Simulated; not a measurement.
ZnGa$_{2}$S$_{4}$ in space group I-4 (No. 82; Zn on 2d, Ga on 2a, Ga on 2c, S on 8g) under volume change, the unnamed program at the PBEsol level (PAW), shape and atoms relaxed at each volume.

| V (Å³/atom) | E − E(relaxed) (meV/atom) | P (GPa) | gap on the k-mesh (eV) |
|---|---|---|---|
| 18.574 | [?] | [?] | [?] |
| 19.186 | 12.4 | 3.42 | 2.47 |
| 19.799 | 2.9 | 1.57 | 2.40 |
| 20.411 | 0.0 | 0.01 | 2.32 |
| 21.023 | [?] | [?] | [?] |
| 21.636 | 9.9 | -2.48 | 2.14 |
| 22.248 | 21.3 | -3.46 | 2.04 |

Question: Complete the blanks.

Answer: 
- 18.574, E − E(relaxed) (meV/atom): 29.6
- 18.574, P (GPa): 5.60
- 18.574, gap on the k-mesh (eV): 2.53
- 21.023, E − E(relaxed) (meV/atom): 2.6
- 21.023, P (GPa): -1.33
- 21.023, gap on the k-mesh (eV): 2.24

Question: What does a third-order Birch–Murnaghan fit give for V₀, B₀ and B′?

Answer: V₀ = 20.41 Å³/atom, B₀ = 48.3 GPa, B′ = 4.3.

Question: How does the gap respond to pressure near equilibrium?

Answer: dE_g/d ln V ≈ -2.8 eV, so dE_g/dP = −(dE_g/d ln V)/B₀ ≈ 58 meV/GPa (for the gap sampled on this mesh).

The workflow started from a Materials Project entry (that database holds measured and hypothetical structures alike); the Crystallography Open Database copy checked does not list it. Whether it is the stable phase at ambient conditions was not checked. Symmetry was held in the PBEsol relaxation; its stability against distortions is not shown here. Scalar-relativistic: spin–orbit coupling is off unless named, which matters more the heavier the elements.

Potentials: the later of the program's two PAW sets.
